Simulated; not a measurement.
GdRu₃B₂

**The experiment.** The Crystallography Open Database holds a cell as deposited of hexagonal GdRu3B2 (space group P6/mmm), temperature not stated (1980, doi:10.1021/ic50213a022): a, c = 5.493, 3.024 Å, 13.17 Å³/atom.

Level of theory: DFT, r²SCAN, scalar-relativistic, collinear spin; plane waves to 500 eV with PAW datasets, Γ-centred 6×6×10 mesh, 0.05 eV Gaussian smearing; PAW files: the program's generated set soft_2.

```yaml
crystal:
  lattice:
    - [5.49439, 0.00000, 0.00000]
    - [-2.74720, 4.75828, 0.00000]
    - [0.00000, 0.00000, 3.02221]
  atoms:
    - { symbol: Gd, position: [0.00000, 0.00000, 0.00000] }
    - { symbol: B, position: [0.33333, 0.66667, 0.00000] }
    - { symbol: B, position: [0.66667, 0.33333, 0.00000] }
    - { symbol: Ru, position: [0.50000, 0.00000, 0.50000] }
    - { symbol: Ru, position: [0.50000, 0.50000, 0.50000] }
    - { symbol: Ru, position: [0.00000, 0.50000, 0.50000] }
```

The chain of runs began from a cell as deposited in COD, expanded in volume.


The cell above was scaled in volume, and shape and atoms were relaxed at each volume within its symmetry. Energies are counted from the cell above.

Cell and atoms are those of this level's equilibrium.

```tsv
V (Å³/atom)	ΔE (meV/atom)	P from the stress (GPa)
12.642	16.30	10.29
12.905	3.92	4.87
13.169	0.00	0.00
13.432	3.68	-4.37
13.695	14.17	-8.28
14.091	41.08	-13.40
```

Task: Do the energies and the pressures agree? Compare −ΔE/ΔV between neighbouring points (1 meV/Å³ = 0.1602 GPa) with the mean of their pressures.

Result: 
```
interval (Å³/atom)  −ΔE/ΔV (GPa)  mean P (GPa)
    12.64 to 12.91           7.5           7.6
    12.91 to 13.17           2.4           2.4
    13.17 to 13.43          -2.2          -2.2
    13.43 to 13.70          -6.4          -6.3
    13.70 to 14.09         -10.9         -10.8
```
They differ by 0.08 GPa at most.

Task: What do the two routes give for V0, B0 and B0′?

Result: A third-order Birch–Murnaghan fit of the energies: V0 = 13.17 Å³/atom, B0 = 231 GPa, B0′ = 4.5. A polynomial of P in ln V, with B = −dP/d ln V at P = 0: V0 = 13.17 Å³/atom, B0 = 230 GPa, B0′ = 4.5.

B0·V0 = 230.7 GPa × 13.17 Å³ = 18.96 eV/atom sets the scale: near the minimum ΔE ≈ ½ B0 V0 x², with x = V/V0 − 1, and a pressure of 2.3 GPa squeezes the volume by about 1 %. At the ends of the curve: x = −4.0 % predicts 15.1 meV/atom and the run gives 16.3; x = +7.0 % predicts 46.6 meV/atom and the run gives 41.1. The lopsidedness is anharmonic: atoms resist being pushed together more than being pulled apart.

**Comparison.** The computed cell (5.494, 3.022 Å, 13.17 Å³/atom) differs from the database's by −0.0 % in volume, about −0.0 % in length. Agreement this close is partly luck: the calculation is for a static lattice, the crystal has zero-point motion and thermal expansion.

Without a U the 4f levels of Gd lie too near the Fermi level, so their share of the states there, and what hangs on it, is overstated. No spin–orbit coupling, a notable omission for heavy elements. The run wasn't fully tested for a lower electronic state. Site moments are of spin, integrated over atomic spheres. Only parallel moments were tried, so the real magnetic order may be another. The run is a metal.

Timing: 6 of the runs behind this (inputs of 6 atoms) needed 42 to 91 s of wall time each (median 67 s), on 4 threads of Arm Neoverse V1. Launch command: `dft run input.yaml --threads 4 --pin off --max-ram 8192MiB --backend cpu --events-out ev --progress --plain --runs-dir out`. The hosts were shared, so the times are rough. The program was a development build.
